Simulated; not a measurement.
Relaxed TiSi$_{2}$ (C54 type, space group Fddd):

```
CELL_PARAMETERS angstrom
      0.00000     4.09011     4.24993
      2.38008     0.00000     4.24993
      2.38008     4.09011     0.00000
ATOMIC_POSITIONS crystal
  Si 0.66372 0.33628 0.66372
  Si 0.33628 0.66372 0.33628
  Si 0.58628 0.91372 0.58628
  Si 0.91372 0.58628 0.91372
  Ti 0.00000 0.00000 0.00000
  Ti 0.25000 0.25000 0.25000
```

In this cell atom 6 (Ti, nearest neighbour Si at 2.536 Å; its periodic images, 4.7 Å or more away, move with it) is moved by s along Cartesian x, unit vector (1.000, 0.000, 0.000); all other atoms and the cell stay fixed.

Level of theory: PBEsol (plane waves to 420 eV, PAW, scalar-relativistic). k mesh 10×10×10 (Γ-centred), Fermi-Dirac smearing 0.05 eV. The energy includes the smearing's −TS. With partly filled bands, energies and forces of such displacements shift with the k mesh and the smearing. TiSi2 is run without spin polarisation. TiSi2 was relaxed with its symmetry unable to fall. ΔE is measured from the undisplaced structure. The last digit holds for this mesh only.

```
s (Å)   ΔE (meV/cell)
------  -------------
-0.250          423.8
-0.200       withheld
-0.150          151.4
-0.100           67.2
-0.050           16.8
0.000             0.0
0.050            16.8
0.100            67.2
0.150           151.4
0.200        withheld
0.250           423.8
```

Task: Fit an even polynomial form (powers 2, 4) to the given rows and predict ΔE at s = -0.200.

Result: Least squares on the 9 given rows: ΔE = (6702)·s² + (1256)·s⁴, in meV/cell with s in Å; root-mean-square residual 0.04 meV/cell. At -0.200 the fit gives 270.1 meV/cell; the calculation gives 270.1 meV/cell, the same to the digits shown. The quadratic term alone would give 268.1 meV/cell.

(For displaced atoms, the force is minus the slope of the energy, and its curvature is a force constant, which sets phonon frequencies.)
